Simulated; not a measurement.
A starting guess for ZnSe:

```
CELL_PARAMETERS angstrom
      3.73285     0.00000     0.00000
      0.00000     3.73285     0.00000
      0.00000     0.00000     6.57282
ATOMIC_POSITIONS crystal
  Zn 0.00000 0.50000 0.00000
  Zn 0.50000 0.00000 0.50000
  Se 0.00000 0.00000 0.25000
  Se 0.00000 0.00000 0.75000
```

Problem. What pressure does the unnamed program at the PBE level (PAW) find here?

Solution. 5.8 GPa.

Problem. Cell and atoms are relaxed under the start's symmetry. What changes?

Solution. The volume grows by 9.2 % and the energy changes by -42 meV/atom; space group P4_2/mmc. Structure at the end of this first relaxation, on a coarse k-mesh:
```
CELL_PARAMETERS angstrom
      3.81469     0.00000     0.00000
      0.00000     3.81469     0.00000
      0.00000     0.00000     6.87212
ATOMIC_POSITIONS crystal
  Zn 0.00000 0.50000 0.00000
  Zn 0.50000 0.00000 0.50000
  Se 0.00000 0.00000 0.25000
  Se 0.00000 0.00000 0.75000
```

A made-up cell: these elements were put on the sites of a structure type; neither database checked (COD, Materials Project) lists it. It is not the phase usual at ambient conditions (space group No. 216). Symmetry was held in the PBE relaxation; whether a distortion lowers the energy is not shown.

Potentials: the later of the program's two PAW sets.
